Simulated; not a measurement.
SiC:
```cif
data_CSi
_chemical_formula_sum 'C1 Si1'
_space_group_name_H-M_alt 'P 1'
_space_group_IT_number 1
_cell_length_a 2.86759
_cell_length_b 2.86759
_cell_length_c 2.86759
_cell_angle_alpha 60.000
_cell_angle_beta 60.000
_cell_angle_gamma 60.000
loop_
_space_group_symop_operation_xyz
  'x, y, z'
loop_
_atom_site_label
_atom_site_type_symbol
_atom_site_fract_x
_atom_site_fract_y
_atom_site_fract_z
_atom_site_occupancy
C1 C 0.00000 0.00000 0.00000 1
Si1 Si 0.50000 0.50000 0.50000 1
```

Relaxed with PBE.

**Question.** Which orbitals make up the states near the Fermi level in PBE (plane waves, PAW)?

**Answer.** Within 0.5 eV of the Fermi level: C 2p 68 %, Si 3s 15 %, Si 3p 8 %, C 2s 5 %. Projections are on Löwdin-orthogonalised atomic valence shells; empty p or d shells of many metals are not among them.

**Question.** Tabulate the density of states.

**Answer.** States/eV per cell of 2 atoms, in 0.25 eV bins, energy from the Fermi level.

```
E (eV)  total  C 2p  Si 3p  Si 3s
------  -----  ----  -----  -----
-7.85    0.44  0.20   0.10   0.06
-7.60    0.47  0.22   0.12   0.06
-7.35    0.49  0.23   0.12   0.06
-7.10    0.49  0.24   0.13   0.06
-6.85    0.50  0.25   0.13   0.06
-6.60    0.52  0.26   0.13   0.06
-6.35    0.53  0.27   0.14   0.06
-6.10    0.55  0.28   0.14   0.06
-5.85    0.56  0.29   0.14   0.06
-5.60    0.58  0.30   0.15   0.06
-5.35    0.59  0.32   0.15   0.06
-5.10    0.61  0.34   0.16   0.06
-4.85    0.64  0.36   0.17   0.06
-4.60    0.68  0.39   0.18   0.05
-4.35    0.76  0.44   0.20   0.05
-4.10    0.82  0.49   0.22   0.05
-3.85    0.80  0.49   0.21   0.04
-3.60    0.78  0.49   0.20   0.04
-3.35    0.76  0.49   0.19   0.03
-3.10    0.74  0.49   0.17   0.03
-2.85    0.72  0.49   0.16   0.03
-2.60    0.71  0.49   0.15   0.02
-2.35    0.69  0.50   0.13   0.02
-2.10    0.68  0.50   0.12   0.01
-1.85    0.66  0.50   0.10   0.01
-1.60    0.65  0.51   0.09   0.01
-1.35    0.64  0.52   0.07   0.01
-1.10    0.63  0.53   0.05   0.00
-0.85    0.51  0.43   0.04   0.01
-0.60    0.46  0.37   0.03   0.02
-0.35    0.42  0.33   0.03   0.03
-0.10    0.40  0.30   0.03   0.04
0.15     0.15  0.07   0.02   0.05
0.40     0.10  0.01   0.01   0.06
0.65     0.12  0.01   0.02   0.07
0.90     0.15  0.02   0.03   0.08
1.15     0.17  0.02   0.03   0.09
1.40     0.20  0.02   0.04   0.10
1.65     0.23  0.03   0.05   0.10
1.90     0.25  0.03   0.06   0.11
2.15     0.28  0.04   0.07   0.12
2.40     0.31  0.04   0.09   0.13
2.65     0.34  0.05   0.10   0.13
2.90     0.40  0.06   0.11   0.14
3.15     0.45  0.07   0.13   0.15
3.40     0.51  0.09   0.14   0.16
3.65     0.59  0.11   0.17   0.18
3.90     0.77  0.16   0.21   0.24
4.15     0.86  0.20   0.23   0.26
4.40     0.58  0.10   0.19   0.15
4.65     0.43  0.04   0.17   0.09
```

Space group Fm-3m (rock salt). This is a known high-pressure phase of the composition, computed here at zero pressure and temperature. The PBE relaxation kept the symmetry of its start; its stability against distortions is not shown here. Its formation energy is positive at this level, so the cell may be metastable or incomplete.

Potentials: the later of the program's two PAW sets.
